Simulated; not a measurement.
BN (P6_3mc), relaxed with PBE+D3(BJ) (plane waves, PAW): a = b = 2.506 Å, c = 19.799 Å, α = β = 90.00°, γ = 120.00°.

- gap (eV) = 4.16
- ΔH_f (eV/atom) = -1.25
- B₀ by P(V) fit (GPa) = 27.9
- electron conductivity mass (mₑ) = 0.58

**Question.** The same phase is relaxed and computed with r²SCAN+D4 in the same code. What are the cell and these values now?

**Answer.** a = b = 2.4986 Å, c = 19.7810 Å, α = β = 90.00°, γ = 120.00°.

gap (eV): 4.70
ΔH_f (eV/atom): -1.38
B₀ by P(V) fit (GPa): 32.0
electron conductivity mass (mₑ): 0.55

Not the usual ambient phase: BN, P6_3mc (Pearson symbol hP12). All cells were relaxed under the symmetry of their starts (and spin orders); stability against distortions was not tested throughout.

Potentials: the later of the program's two PAW sets.

The program is a plane-wave DFT code.

Formation energies count from the lowest solids of the elements computed at the same level, not from gases.
